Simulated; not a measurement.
**Data sheet: PtRhN₂ (DFT)**

PtRhN₂:
```xyz
4
Lattice="1.4609 0.8435 6.1801 -1.4609 0.8435 6.1801 0.0000 -1.6869 6.1801" Properties=species:S:1:pos:R:3 pbc="T T T"
Rh     0.0000     0.0000     9.2701
Pt     0.0000     0.0000     0.0000
N      0.0000     0.0000    16.6024
N      0.0000     0.0000     1.9379
```

Space group R-3m (No. 166); conventional cell a = b = 2.922 Å, c = 18.540 Å, α = β = 90.00°, γ = 120.00°.

Method: r²SCAN (plane waves, PAW). Structure relaxed to zero pressure with the same functional. Other levels are named where they apply.

Cell and energy:

| Property | Result |
|---|---|
| Volume per atom | 11.42 Å³ |
| Density | 11.85 g/cm³ |
| Formation energy from the elements (no fitted shifts) | 0.50 eV/atom |

Electronic structure:

| Quantity | Value |
|---|---|
| Electronic character | metallic (no gap) |
| Density of states at the Fermi level | 0.78 states/eV per atom (mean over ±0.08 eV) |
| Gap with spin–orbit coupling | none (metallic) |

Magnetism:

| Property | Result |
|---|---|
| Magnetic order | non-magnetic (starting moments vanished) |

Mechanics:

| Quantity | Result |
|---|---|
| Bulk modulus (Birch–Murnaghan fit) | 2360 kbar |
| Pressure derivative B′ | 4.6 |

Charges:

| Item | Value |
|---|---|
| Bader charges | Rh +1.22, Pt +0.54, N -0.88 e |

The start of the workflow was typed in or built on a structure type; neither database checked (COD, Materials Project) lists it. Whether it is the stable phase at ambient conditions was not checked. Symmetry was held in the r²SCAN relaxation; its stability against distortions is not shown here. The workflow began spin-polarised and lost its moments. Its formation energy is positive at this level, so the cell may be metastable or incomplete. The references are the lowest solids computed at this level, not always the standard phases (solids in place of the gases). Scalar-relativistic: spin–orbit coupling is off unless named, which matters more the heavier the elements.

Potentials: the later of the program's two PAW sets.
